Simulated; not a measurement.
The calculation used an electronic-structure code, DFT PBE, scalar-relativistic, plane waves, PAW. All cells share a 420 eV cutoff and Γ-centred k meshes spaced about 0.3 Å⁻¹ or finer (0.25 for metals, 2π included). No spin polarisation in the final relaxations.

All energies are static (0 K, no zero-point motion). All come from trial cells, and lower structures may exist.

Question: These unrelaxed guesses for Cr2C are each relaxed within their symmetry. Order them by the energy at which they end, lowest first.
1.

Space group Fd-3m:1 (No. 227). a = 7.960 Å, b = 7.960 Å, c = 7.960 Å, α = 90.00°, β = 90.00°, γ = 90.00°
| atom | site | symmetry | x | y | z |
| --- | --- | --- | --- | --- | --- |
| Cr | 32e | .3m | 0.1200 | 0.3800 | 0.1200 |
| C | 16c | .-3m | 0.6250 | 0.8750 | 0.3750 |

2.

Space group Pnnm (No. 58). a = 4.450 Å, b = 4.850 Å, c = 2.920 Å, α = 90.00°, β = 90.00°, γ = 90.00°
```tsv
atom	site	symmetry	x	y	z
Cr	4g	..m	0.7500	0.1670	0.5000
C	2a	..2/m	0.5000	0.5000	0.5000
```

3.

Space group P-3m1 (No. 164). a = 2.883 Å, b = 2.883 Å, c = 4.700 Å, α = 90.00°, β = 90.00°, γ = 120.00°
| atom | site | symmetry | x | y | z |
| --- | --- | --- | --- | --- | --- |
| Cr | 2d | 3m. | 0.3333 | 0.6667 | 0.2330 |
| C | 1a | -3m. | 0.0000 | 0.0000 | 0.0000 |

4.

Space group R-3m:H (No. 166). a = 2.820 Å, b = 2.820 Å, c = 13.700 Å, α = 90.00°, β = 90.00°, γ = 120.00°
| atom | site | symmetry | x | y | z |
| --- | --- | --- | --- | --- | --- |
| Cr | 6c | 3m | 0.3333 | 0.6667 | 0.9197 |
| C | 3a | -3m | 0.0000 | 0.0000 | 0.0000 |

Answer: 2 (ends in Pnnm, anti-CaCl2 type, 0 meV/atom), 3 (ends in P-3m1, anti-cadmium iodide type, 60 meV/atom), 4 (ends in R-3m, anti-cadmium chloride type, 85 meV/atom), 1 (ends in Fd-3m, 96 meV/atom).

The k mesh leaves some 4 meV/atom of noise in the energy of each metallic cell. With atoms moved at random, Pnnm came back. Without a clear test, and held by symmetry: P-3m1, R-3m and Fd-3m. Some types were kept out of the candidates beforehand, so the set may lack a known form.

Run times: 8 of the runs behind this (PBE cell relaxation; inputs of 3 to 12 atoms) took 17 to 83 s of wall time each (median 40 s), on one thread of Arm Neoverse V2. Launch command: `dft run input.yaml --threads 1 --pin off --max-ram 2560MiB --backend cpu --events-out ev --progress --plain --runs-dir out`. The hosts were shared with other jobs. The program was a development build.
